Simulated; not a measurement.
**InSe at a changed volume: ¹¹³In nuclear quadrupole resonance**

Cell: an entry of the Crystallography Open Database (COD), relaxed with PBE at fixed cell and then changed (volume scaled by 0.98, ions relaxed).

```cif
data_InSe
_symmetry_space_group_name_H-M 'P6_3/mmc'
_symmetry_Int_Tables_number 194
_cell_length_a 4.0228
_cell_length_b 4.0228
_cell_length_c 16.8164
_cell_angle_alpha 90.000
_cell_angle_beta 90.000
_cell_angle_gamma 120.000
loop_
_atom_site_label
_atom_site_type_symbol
_atom_site_symmetry_multiplicity
_atom_site_Wyckoff_symbol
_atom_site_fract_x
_atom_site_fract_y
_atom_site_fract_z
In In 4 f 0.3333 0.6667 0.1669
Se Se 4 f 0.3333 0.6667 0.5903
```

One atom of each set is listed.

Level of theory: DFT, PBE, plane waves and PAW, scalar-relativistic, 420 eV cutoff, Γ-centred 13×13×3 k-points, Fermi–Dirac smearing 0.05 eV.

¹¹³In: I = 9/2, Q = 761.0 mb (year-2017 value). Static lattice, zero field.

Task: The simulated lines lie at 8.42, 16.8, 25.3, 33.7 MHz. What are |C_Q|, η and |V_zz| at In?

Result: For I = 9/2 and η = 0 the lines are |C_Q|/24 times 1, 2, 3 and 4; η shifts the lowest up most. Here |C_Q| = 202 MHz, η = 0.00 and |V_zz| = 10.98 × 10²¹ V/m². The calculation gives V_zz negative; the lines don't show the sign. The site has 3 Se at 2.66 Å; also 1 In at 2.79 Å.

An axis of threefold or higher order runs through In, so V_zz lies along it and η is zero.

Without spin–orbit coupling (the program notes it for In) the gradients can shift by some per cent, and by up to a factor of two, as the program warns. With a gap of 0.4 eV on this mesh, the gradients can still move by some per cent as the k-mesh gets denser.

Run time: the run behind this (8 atoms in its input) took 64 s (wall time) on one thread of Intel Xeon 6975P-C (Granite Rapids), with a peak memory of 0.9 GiB. Launch command: `dft run input.yaml --threads 1 --pin off --max-ram 3072MiB --backend cpu --events-out ev --progress --plain --runs-dir out`. The host was shared, and the program was a development build.
